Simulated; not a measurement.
Cs$_{2}$LiIrC$_{6}$N$_{6}$ in space group Fm-3m (No. 225; Pearson symbol cF64) at seven volumes, plane-wave PAW r²SCAN, atoms relaxed at each in a fixed cubic cell. One row is withheld.

```json
[
 {"V (Å³/atom)": "17.513", "P (GPa)": "3.59"},
 {"V (Å³/atom)": "18.090", "P (GPa)": "2.12"},
 {"V (Å³/atom)": "18.667", "P (GPa)": "0.93"},
 {"V (Å³/atom)": "19.245", "P (GPa)": "0.00"},
 {"V (Å³/atom)": "19.822", "P (GPa)": "?"},
 {"V (Å³/atom)": "20.399", "P (GPa)": "-1.33"},
 {"V (Å³/atom)": "20.977", "P (GPa)": "-1.79"}
]
```

Question: Fit the shown pressures and predict the withheld one.

Answer: P = (3/2)B₀(x^(7/2) − x^(5/2))[1 + (3/4)(B′ − 4)(x − 1)] with x = (V₀/V)^(2/3). Least squares on the six rows gives V₀ = 19.243 Å³/atom, B₀ = 27.8 GPa, B′ = 6.75. At V = 19.822, x = 0.9804 and P = -0.75 GPa. The run itself gave -0.75 GPa.

The first step of the workflow began from a Materials Project structure, measured or hypothetical; the Crystallography Open Database files this formula in space group No. 225, but the cells were not matched. Its standing as an ambient phase is unchecked. Symmetry was held in the r²SCAN relaxation; its stability against distortions is not shown here. The run is not spin-polarised. Scalar-relativistic: spin–orbit coupling is off unless named, which matters more the heavier the elements.

Potentials: the later of the program's two PAW sets.
